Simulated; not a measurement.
MoC in space group Pm-3m (No. 221; Mo on 3c, C on 3d) at seven volumes, PBEsol (plane waves, PAW), scaled uniformly. One row is withheld.

```csv
V (Å³/atom),P (GPa)
11.009,31.83
11.372,?
11.735,9.05
12.098,0.00
12.461,-7.76
12.824,-14.37
13.187,-20.04
```

Question: Fit the shown pressures and predict the withheld one.

Answer: Third-order Birch–Murnaghan: P = (3/2)B₀(x^(7/2) − x^(5/2))[1 + (3/4)(B′ − 4)(x − 1)] with x = (V₀/V)^(2/3). Least squares on the six rows gives V₀ = 12.098 Å³/atom, B₀ = 277.9 GPa, B′ = 4.12. At V = 11.372, x = 1.0421 and P = 19.54 GPa. The run itself gave 19.56 GPa.

The start of the workflow was typed in or built on a structure type; neither database checked (COD, Materials Project) lists it. Whether it is the stable phase at ambient conditions was not checked. The PBEsol relaxation kept the symmetry of its start; phonons show weakly imaginary modes. The run is not spin-polarised. Its formation energy is positive at this level, so the cell may be metastable or incomplete.

Potentials: the earlier of the program's two PAW sets. The files were generated under PBE; for other functionals the program regenerates the frozen cores, and for LDA and PBEsol the local potential too.
